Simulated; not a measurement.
BaTiO₃ in space group R3m (No. 160; Ba on 3a, Ti on 3a, O on 9b) at seven volumes, DFT-PBE with PAW potentials, shape and atoms relaxed at each. One row is withheld.

| V (Å³/atom) | P (GPa) |
|---|---|
| 12.179 | 12.59 |
| 12.580 | ? |
| 12.982 | 3.23 |
| 13.383 | 0.00 |
| 13.785 | -2.50 |
| 14.186 | -4.46 |
| 14.587 | -5.96 |

**Question.** Fit the shown pressures and predict the withheld one.

**Answer.** P = (3/2)B₀(x^(7/2) − x^(5/2))[1 + (3/4)(B′ − 4)(x − 1)] with x = (V₀/V)^(2/3). Least squares on the six rows gives V₀ = 13.384 Å³/atom, B₀ = 95.2 GPa, B′ = 7.29. At V = 12.580, x = 1.0422 and P = 7.37 GPa. The run itself gave 7.33 GPa.

This is a known low-temperature phase of the composition, computed here at zero pressure and temperature. The cell was relaxed with PBE under the symmetry of its start; its stability against distortions is not shown here. The run is not spin-polarised. Spin–orbit coupling is left out wherever it is not named.

Potentials: the later of the program's two PAW sets.
